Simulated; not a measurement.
Input file for the program:

Input:
```yaml
crystal:
  lattice:
    - [0.0, 2.1710988084, 2.1710988084]
    - [2.1710988084, 0.0, 2.1710988084]
    - [2.1710988084, 2.1710988084, 0.0]
  atoms:
    - { symbol: Al, position: [0.0, 0.0, 0.0] }
    - { symbol: N, position: [0.25, 0.25, 0.25] }
kpoints:
  mp_grid: { grid: [10, 10, 10] }
hamiltonian:
  xc: lda
  pseudopotentials: { paw: { folder: ./paw }, kind: paw }
scf:
  occupations: { method: fixed }
phonons:
  method: dfpt
  response_accuracy: low
  qmesh: [5, 5, 5]
  interpolated_qmesh: [21, 21, 21]
  dielectric: true
  rigid_motions: translations
  temperatures: { t_max: 1000, t_step: 50 }
  qpath:
    path:
      - [[0.0, 0.0, 0.0], [0.5, 0.0, 0.5], [0.625, 0.25, 0.625]]  # Γ-X-U
      - [[0.375, 0.375, 0.75], [0.0, 0.0, 0.0], [0.5, 0.5, 0.5], [0.5, 0.25, 0.75], [0.5, 0.0, 0.5]]  # K-Γ-L-W-X
    npoints: 13
```

Output (shortened):

```
WARN phonons: the dynamical matrix that this run interpolates holds no multipole term above the dipole-dipole one, and a site of this crystal is no centre of …
Pseudopotential: Al, paw, valence charge 3
Pseudopotential: N, paw, valence charge 5
Functional definition: SPW92
Crystal: 2 atoms, lattice volume = 20.468 Å³
Basis set: ecut = 420 eV, 411 PW (Γ), exchange–correlation on 48×48×48 points (8 copies of the dense FFT grid, shifted against one another)
Bands: 8, of which v1, the nominal top of the filled ones, is band 4 counted from 1 (3 counted from 0)
Symmetry: 24 space group operations
k-points: 171 of 1000 (irreducible under 4 space group operations, time reversal used)
SCF iter   1: F=—  HF=-891.330703 eV  |F-HF|=—  |Δ(HF+E_count)|=         —  Δρ=1.37e-1  dr2=4.64e0  ethr=3.10e-3  ⟨swp⟩=4.1  Hψ=8924  notcnv=0  defer=4
preconditioner: auto → none
SCF iter   2: F=—  HF=-890.058210 eV  |F-HF|=—  |Δ(HF+E_count)|=    1.27e0  Δρ=7.76e-2  dr2=7.50e-1  ethr=3.10e-3  ⟨swp⟩=2.7  Hψ=4268  notcnv=0  defer=241
SCF iter   3: F=—  HF=-889.831626 eV  |F-HF|=—  |Δ(HF+E_count)|=   2.27e-1  Δρ=2.21e-2  dr2=5.17e-2  ethr=3.10e-3  ⟨swp⟩=2.5  Hψ=3086  notcnv=0  defer=300
SCF iter   4: F=—  HF=-889.811274 eV  |F-HF|=—  |Δ(HF+E_count)|=   2.04e-2  Δρ=8.50e-4  dr2=4.73e-5  ethr=6.46e-4  ⟨swp⟩=2.0  Hψ=1840  notcnv=0  defer=340
SCF iter   5: F=—  HF=-889.811246 eV  |F-HF|=—  |Δ(HF+E_count)|=   2.80e-5  Δρ=2.73e-4  dr2=5.64e-6  ethr=5.91e-7  ⟨swp⟩=2.0  Hψ=2054  notcnv=0  defer=331
SCF iter   6: F=—  HF=-889.811242 eV  |F-HF|=—  |Δ(HF+E_count)|=   3.69e-6  Δρ=2.73e-5  dr2=7.04e-8  ethr=7.05e-8  ⟨swp⟩=2.0  Hψ=2052  notcnv=0  defer=12
SCF iter   7: F=—  HF=-889.811242 eV  |F-HF|=—  |Δ(HF+E_count)|=   1.29e-7  Δρ=4.54e-6  dr2=1.84e-9  ethr=8.80e-10  ⟨swp⟩=2.0  Hψ=1955  notcnv=0  defer=12
SCF iter   8: F=-889.811242 eV  HF=-889.811242 eV  |F-HF|=4.55e-13  |Δ(HF+E_count)|=  2.16e-10  Δρ=1.29e-7  dr2=1.33e-12  ethr=1.25e-12  ⟨swp⟩=5.8  Hψ=5919  notcnv=0
SCF 1 converged in 8 iterations: F = -889.811242 eV  dr2 = 1.33e-12
NSCF: frozen V_eff on 2 k-points
DFPT response loops at Γ: preconditioner auto → none (the input reference at scf.mixing.eps_inf says where Resta's filter doesn't serve); β = 0.50 …
── the response to a field inside a basis, on 10×10×10 k-points: an SCF that follows is theirs, and a resumed run solves both again ──
Crystal: 2 atoms, lattice volume = 20.468 Å³
Bands: 5, of which v1, the nominal top of the filled ones, is band 4 counted from 1 (3 counted from 0)
k-points: 110 of 1000 (irreducible under 6 space group operations, time reversal used)
SCF iter   1: F=—  HF=-889.813509 eV  |F-HF|=—  |Δ(HF+E_count)|=         —  Δρ=5.16e-4  dr2=6.97e-6  ethr=1.00e-1
preconditioner: auto → none
SCF iter   2: F=—  HF=-889.813510 eV  |F-HF|=—  |Δ(HF+E_count)|=   9.18e-7  Δρ=2.52e-4  dr2=2.04e-6  ethr=8.72e-8
SCF iter   3: F=—  HF=-889.813511 eV  |F-HF|=—  |Δ(HF+E_count)|=   7.88e-7  Δρ=8.55e-5  dr2=8.98e-7  ethr=2.55e-8
SCF iter   4: F=-889.813511 eV  HF=-889.813511 eV  |F-HF|=1.68e-10  |Δ(HF+E_count)|=   2.41e-7  Δρ=7.18e-6  dr2=2.79e-9  ethr=1.12e-8
SCF 1 converged in 4 iterations: F = -889.813511 eV  dr2 = 2.79e-9
DFPT response loops at Γ: mixed as the last ones told, above
NSCF: frozen V_eff on 47 k-points
NSCF: frozen V_eff on 1100 k-points
DFPT response loops at q = (0, 0, 0.2) (fractional): mixed as the last ones told, above
NSCF: frozen V_eff on 1100 k-points
DFPT response loops at q = (0, 0, 0.4) (fractional): mixed as the last ones told, above
NSCF: frozen V_eff on 610 k-points
DFPT response loops at q = (0, 0.2, 0.2) (fractional): mixed as the last ones told, above
NSCF: frozen V_eff on 2000 k-points
DFPT response loops at q = (0, 0.2, 0.4) (fractional): mixed as the last ones told, above
NSCF: frozen V_eff on 2000 k-points
DFPT response loops at q = (0, 0.2, -0.4) (fractional): mixed as the last ones told, above
NSCF: frozen V_eff on 1100 k-points
DFPT response loops at q = (0, 0.2, -0.19999999999999996) (fractional): mixed as the last ones told, above
NSCF: frozen V_eff on 610 k-points
DFPT response loops at q = (0, 0.4, 0.4) (fractional): mixed as the last ones told, above
NSCF: frozen V_eff on 1100 k-points
DFPT response loops at q = (0, 0.4, -0.4) (fractional): mixed as the last ones told, above
NSCF: frozen V_eff on 1100 k-points
DFPT response loops at q = (0.2, 0.4, -0.4) (fractional): mixed as the last ones told, above
SCF converged after 8 iterations
Free energy (F): -889.811242 eV
Harris-Foulkes:  -889.811242 eV  (|F-HF|=4.55e-13)
Internal energy: -889.811242 eV  (E = F + TS)
E sigma→0 (E₀):  -889.811242 eV
Fermi energy:    6.854844 eV
--- Per-component energies (eV) ---
  E_band       = 14.520895
  E_kinetic    = 156.775806
  E_local      = -208.057307  (includes V_loc(G=0)·N_el)
  E_nonlocal   = 46.758215
  E_hartree    = 75.722180
  E_xc         = -98.121187
  E_vxc        = -106.823043  (∫ρ·V_xc dr)
  E_paw        = -564.660438  (= ΣΔE_a)
  E_vpaw       = -25.578028  (= ΣTr[D̂ρ^β])
  E_aug_tail   = 0.000892  (compensation charges beyond the density's cutoff)
  E_ewald      = -298.365165
  E_core_change = 0.135761  (= ΣΔE_core)
  E_smearing   =  0.000000  (= −TS)
  E_closure    = 0.000000  (closes the sum)
  Σ components = -889.811242   (vs F -889.811242, Δ=0.00e0)
  [band-id]    e_kinetic+e_local+e_nonlocal+2·e_hartree+e_vxc+e_vpaw+e_augmentation_tail = 14.520895   (vs E_band 14.520895, Δ=8.20e-8)
--- Band table (eV; the first three rows and the last of 171) ---
  k-point 0: bands = ["-8.0593", "6.8548", "6.8548", "6.8548", "11.2412", "19.3844", "19.3844", "19.3844"]
  k-point 1: bands = ["-7.9071", "6.0505", "6.8029", "6.8029", "11.8817", "19.0016", "19.5178", "19.5178"]
  k-point 2: bands = ["-7.4725", "4.4323", "6.6733", "6.6733", "12.9759", "18.2147", "19.4364", "19.4364"]
  k-point 170: bands = ["-5.2385", "2.6153", "3.4527", "4.6607", "13.0097", "17.5809", "18.7856", "19.7316"]
--- Phonons (Γ-DFPT): 2 representative perturbations + reference, on 171 of 1000 k-points (Σ response iterations 6) ---
  ASR residual: 9.613e-5 → 0.000e0 eV/Å²; symmetrization residual: 1.979e-5 eV/Å²
  ASR residual per site (eV/Å²): 4.33e-5 9.61e-5
  Γ frequencies (cm⁻¹): 0.00 0.00 0.00 664.91 664.91 664.91
  ε∞ (high-frequency dielectric tensor):
        4.539523     0.000000     0.000000
        0.000000     4.539523     0.000000
        0.000000     0.000000     4.539523
  ε⁰ (static dielectric tensor: ions relaxed, cell fixed):
        8.356336     0.000000     0.000000
        0.000000     8.356336     0.000000
        0.000000     0.000000     8.356336
  ε⁰ − ε∞ (ionic part):
        3.816813     0.000000     0.000000
        0.000000     3.816813     0.000000
        0.000000     0.000000     3.816813
  softest optical mode at Γ: 664.91 cm⁻¹; the repairs (sum rule, projections) moved no ω² at Γ by more than (2.04 cm⁻¹)²
  Born effective charges Z* (e; rows j = field, columns β = displacement):
    site 0:
         2.54395    0.00000    0.00000
         0.00000    2.54395    0.00000
         0.00000    0.00000    2.54395
    site 1:
        -2.54395    0.00000    0.00000
         0.00000   -2.54395    0.00000
         0.00000    0.00000   -2.54395
  Z* charge neutrality: 8.412e-4 e pre-enforcement
  solved inside a basis spanned on kpoints, on 10×10×10 k-points, its susceptibility summed on 14×14×14 …
  optical modes at Γ without the LO–TO term, one row a degenerate level:
      ω (cm⁻¹)  modes    IR ((D/Å)²/amu)
        664.91      3            48.5794
  optical modes at Γ + LO–TO along q̂ = [1.0000, 0.0000, 0.0000]:
      ω (cm⁻¹)  modes    IR ((D/Å)²/amu)
        664.91      2            32.3863
        902.12      1            16.1931
  optical modes at Γ + LO–TO along q̂ = [0.0000, 1.0000, 0.0000]:
      ω (cm⁻¹)  modes    IR ((D/Å)²/amu)
        664.91      2            32.3863
        902.12      1            16.1931
  optical modes at Γ + LO–TO along q̂ = [0.0000, 0.0000, 1.0000]:
      ω (cm⁻¹)  modes    IR ((D/Å)²/amu)
        664.91      2            32.3863
        902.12      1            16.1931
  non-analytic LO–TO correction: the dipole-dipole term of the run's Born effective charges and high-frequency dielectric tensor (where they are solved with …
--- Phonons (arbitrary-q DFPT): 10 irreducible q on the 5×5×5 mesh ---
  q = [0.0000, 0.0000, 0.0000] (star 1, of the zone-centre solve; hermiticity 2.64e-6, symmetrization 1.90e-15):  0.00  0.00 0.00 664.91 664.91 664.91
  q = [0.0000, 0.0000, 0.2000] (star 8, 2 solved perturbations on 550 of 1000 k-point pairs; hermiticity 1.47e-6, symmetrization 1.20e-14): 137.62 137.62 302.48 662.25 662.25 864.36
  q = [0.0000, 0.0000, 0.4000] (star 8, 2 solved perturbations on 550 of 1000 k-point pairs; hermiticity 1.14e-6, symmetrization 1.29e-14): 216.24 216.24 534.00 656.66 656.66 766.86
  q = [0.0000, 0.2000, 0.2000] (star 6, 4 solved perturbations in 970 linear systems a pass and spin channel, the states on 305 of 1000 k-point pairs; hermiticity 9.37e-7, symmetrization 7.01e-12): 208.34 208.34 284.85 668.24 668.24 866.01
  q = [0.0000, 0.2000, 0.4000] (star 24, 4 solved perturbations in 3100 linear systems a pass and spin channel, the states on 1000 of 1000 k-point pairs; hermiticity 7.99e-7, symmetrization 7.85e-15): 269.21 298.95 456.66 664.90 676.21 790.11
  q = [0.0000, 0.2000, -0.4000] (star 24, 4 solved perturbations in 3100 linear systems a pass and spin channel, the states on 1000 of 1000 k-point pairs; hermiticity 8.45e-7, symmetrization 9.75e-15): 267.22 351.21 534.34 655.77 684.49 733.64
  q = [0.0000, 0.2000, -0.2000] (star 12, 4 solved perturbations in 1710 linear systems a pass and spin channel, the states on 550 of 1000 k-point pairs; hermiticity 1.23e-6, symmetrization 1.13e-14): 196.06 302.85 403.67 654.59 682.61 811.42
  q = [0.0000, 0.4000, 0.4000] (star 6, 4 solved perturbations in 970 linear systems a pass and spin channel, the states on 305 of 1000 k-point pairs; hermiticity 6.73e-7, symmetrization 9.23e-12): 323.18 323.18 528.67 669.25 669.25 762.27
  q = [0.0000, 0.4000, -0.4000] (star 12, 4 solved perturbations in 1710 linear systems a pass and spin channel, the states on 550 of 1000 k-point pairs; hermiticity 7.11e-7, symmetrization 8.23e-15): 323.73 402.65 551.11 663.86 670.67 724.15
  q = [0.2000, 0.4000, -0.4000] (star 24, 6 solved perturbations on 550 of 1000 k-point pairs; hermiticity 9.83e-7, symmetrization 5.29e-12): 337.54 396.94 503.37 666.99 677.83 735.31
  sum rule: each row above includes the acoustic sum rule's correction from the zone centre's row sums; it moved no ω² by more than (1.37 cm⁻¹)²
  mesh force constants: q→R imaginary residual 0.00e0; ASR residual 9.613e-5 → 0.000e0 eV/Å²; symmetrization residual 1.421e-14 eV/Å²
  interpolated dispersion: 81 rows × 6 modes
  density of states and harmonic sums: on the 21×21×21 q-mesh, interpolated from the force constants of a 5×5×5 supercell (with the dipole–dipole term)
  largest difference from the sums on the solved wave vectors: F 4.34e-3 eV, S 6.42e-6 and C_V 2.00e-6 eV/K
  zero-point energy: 0.196133 eV/cell   skipped modes (ω ≤ 0): 3   left out of the sums: 5.40e-5 of the cell's modes …
```

Cost: very roughly 2.1 core-minutes on shared cores.

Space group F-43m (zinc blende). The LDA relaxation kept the symmetry of its start.

Potentials: the earlier of the program's two PAW sets. The files were generated under PBE; for other functionals the program regenerates the frozen cores, and for LDA and PBEsol the local potential too.

The program is a plane-wave DFT code.
